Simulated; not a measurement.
## Li2ZrN2 and its competing phases

Computed with DFT PBE, scalar-relativistic, plane waves, PAW. All cells share a 420 eV cutoff and Γ-centred k meshes spaced at most about 0.3 Å⁻¹ (2π included). No spin polarisation.

The zero of energy is the elements' standard structures at the same level (N₂ as a molecule); no fitted shifts are applied.

These are static total energies at zero pressure.

The competitors are the elements and 7 reference phases of this chemical system (from databases or known types: Li2ZrN2, Li3N, LiZr2N3, Zr2N, Zr3N2, Zr3N4, ZrN), relaxed at the same level; other known phases may be missing.

The candidate was reached from: random cell.

```
Li Zr N
1.0
    -1.90659    1.90659    5.55067
     1.90659   -1.90659    5.55067
     1.90659    1.90659   -5.55067
Li Zr N
2 1 2
Direct
  0.00000 0.00000 0.00000
  0.25000 0.75000 0.50000
  0.50000 0.50000 0.00000
  0.07857 0.57857 0.50000
  0.42143 0.92143 0.50000
```

Question: Is it stable, and against what?

Answer: Not the lowest form: another structure of the same formula lies lower. Its formation energy is -0.928 eV/atom. The lowest competing phase at this composition is this:

```json
{"phase": "Li2ZrN2", "space group": "P-3m1 (No. 164)", "source": "Materials Project", "share of atoms": "1.0000", "ΔE_f (eV/atom)": "-1.135"}
```

The candidate lies 0.21 eV/atom above this phase. The candidate matches no cell in the subsets of the Crystallography Open Database and the Materials Project at hand. The margin is far too high for a likely synthesis.
